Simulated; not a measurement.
# Data sheet: BP (DFT)

BP:
```xyz
4
Lattice="3.1584 0.0000 0.0000 -1.5792 2.7353 0.0000 0.0000 0.0000 5.2416" Properties=species:S:1:pos:R:3 pbc="T T T"
B      1.5792     0.9118     2.6233
B      0.0000     1.8235     0.0025
P      1.5792     0.9118     4.5839
P      0.0000     1.8235     1.9631
```

Space group P6_3mc (No. 186), wurtzite; conventional cell a = b = 3.158 Å, c = 5.242 Å, α = β = 90.00°, γ = 120.00°.

Method: DFT-LDA with PAW potentials. Structure relaxed to zero pressure with the same functional. Other levels are named where they apply.

**Cell and energy**

| Quantity | Result |
|---|---|
| Volume per atom | 11.32 Å³ |
| Density | 3.06 g/cm³ |
| Formation energy from the elements (no fitted shifts) | -0.44 eV/atom |

**Electronic structure**

| Item | Result |
|---|---|
| Band gap | 0.79 eV (indirect) |
| Valence-band maximum | at Γ |
| Conduction-band minimum | at K (2 equivalent valleys) |
| Smallest direct gap on the standard path | 2.73 eV |
| Electron effective mass | 0.24, 0.42, 0.42 mₑ (principal values) |
| Hole effective mass, band 1 of 2 at the edge | 0.59 along x, 0.58 along z (mₑ) |
| Hole effective mass, band 2 of 2 at the edge | 0.21 along x, 0.58 along z (mₑ) |

**Mechanics**

| Item | Result |
|---|---|
| Bulk modulus (Birch–Murnaghan fit) | 176 GPa |
| Pressure derivative B′ | 3.8 |
| Elastic constants (relaxed ions, GPa) | C11 = 427, C12 = 66.2, C13 = 29.5, C33 = 481, C44 = 138 |
| Mechanical stability | stable (all eigenvalues of C positive) |
| Hill bulk and shear moduli | 176 and 169 GPa |
| Young's modulus | 385 GPa |
| Poisson's ratio | 0.14 |
| Debye temperature from the elastic constants | 1080 K |
| Piezoelectric stress constants (proper, relaxed ions, C/m²) | e15 = e24 = 0.11, e31 = e32 = 0.14, e33 = -0.32 |

**Dielectric response**

| Item | Result |
|---|---|
| Electronic dielectric constant ε∞ (DFPT) | 8.98 (xx = yy), 9.60 (zz) |
| Static dielectric constant ε0 (ions relaxed, cell fixed) | 9.15 (xx = yy), 9.79 (zz) |
| Born charges (a third of the trace) | B -0.66, P +0.66 e |
| Largest static χ(2) component | 15 pm/V |

**Phonons**

| Quantity | Value |
|---|---|
| Highest zone-centre frequency (without LO–TO term) | 818 cm⁻¹ |
| Zone-centre stability | no imaginary mode at Γ |
| Dynamical stability on the path | stable (no imaginary branch) |
| Zero-point energy | 102.5 meV/atom |
| Vibrational entropy at 300 K | 9.9 J/(K·mol of atoms) |

The first step of the workflow began from a Materials Project structure, measured or hypothetical; the Crystallography Open Database copy checked does not list it. It is not the phase usual at ambient conditions (space group No. 216). The LDA relaxation kept the symmetry of its start. Signs of piezoelectric constants follow the polarity of the cell as given. The references are the lowest solids computed at this level, not always the standard phases.

Potentials: the earlier of the program's two PAW sets. The files were generated under PBE; for other functionals the program regenerates the frozen cores, and for LDA and PBEsol the local potential too.
